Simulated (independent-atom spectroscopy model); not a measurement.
Model calculation of the refractive index n = 1 − δ + i β from Henke atomic scattering factors, independent atoms; the tables cover 30 eV to 30 keV.

The intended calculation: La₂CdRh₂, density 8.472 g/cm³, photon energy 1740 eV.

**Question.** This was typed. What does the program do?

```yaml
formula: La2CdRh2
density: -8.472   # g/cm3
photon_energy: 1740   # eV
```

**Answer.** It refuses the input: density must be positive. The density has a minus sign. The sound input gives δ = 4.234e-04 and β = 1.255e-04.
